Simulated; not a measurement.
## Field gradients of KTlCl₂ from run to run

Cell of run 1: a Materials Project structure (computed, not necessarily an observed phase), atoms as given.

```cif
data_KTlCl2
_symmetry_space_group_name_H-M 'Fd-3m:1'
_symmetry_Int_Tables_number 227
_cell_length_a 12.7357
_cell_length_b 12.7357
_cell_length_c 12.7357
_cell_angle_alpha 90.000
_cell_angle_beta 90.000
_cell_angle_gamma 90.000
loop_
_atom_site_label
_atom_site_type_symbol
_atom_site_symmetry_multiplicity
_atom_site_Wyckoff_symbol
_atom_site_fract_x
_atom_site_fract_y
_atom_site_fract_z
K K 16 c 0.6250 0.3750 0.8750
Tl Tl 16 d 0.1250 0.3750 0.8750
Cl Cl 32 e 0.3780 0.3780 0.8780
```

One atom of each set is listed; the run and its k-mesh use a cell of 16 atoms with edges of 9.01, 9.01, 9.01 Å.

All runs are DFT with the program (plane waves and PAW, scalar-relativistic unless spin–orbit coupling is named, Γ-centred meshes, Fermi–Dirac smearing where given) in this cell.

Run 1: PBE, gradients read without the response of the cores, atoms as given; 420 eV, 4×4×4 k-points, smearing 0.02 eV.
Run 2: r2SCAN, gradients read without the response of the cores, atoms as given; 500 eV, 4×4×4 k-points, smearing 0.02 eV.
Run 3: PBE with spin–orbit coupling, gradients read without the response of the cores, atoms as given; 420 eV, 4×4×4 k-points, smearing 0.02 eV.

```tsv
run	K V_zz (η)	Tl V_zz (η)	Cl V_zz (η)
1	-0.14 (0.00)	0.75 (0.00)	0.21 (0.00)
2	-0.18 (0.00)	0.69 (0.00)	0.16 (0.00)
3	?	?	?
```

V_zz in 10²¹ V/m².

Task: Estimate the row of run 3.

Result: K: -0.13 (0.00); Tl: 0.81 (0.00); Cl: 0.23 (0.00). It lies nearest to run 1, from whose tensors on these sites it differs by 0.06 at most (largest principal value of the difference, on Tl). Taken one at a time, the functional (r2SCAN with its higher cutoff) moves the tensors on these sites by up to 0.07 (largest principal value of the change, on Tl), spin–orbit coupling by 0.06 (Tl).

Cost: 3 timed runs behind this (inputs of 16 atoms) took 24 s to 3.4 min of wall time each, on one thread of Intel Xeon Platinum 8488C (Sapphire Rapids). Launch command: `dft run input.yaml --threads 1 --pin off --max-ram 3072MiB --backend cpu --events-out ev --progress --plain --runs-dir out`. The hosts were shared, so the times are rough. The program was a development build.
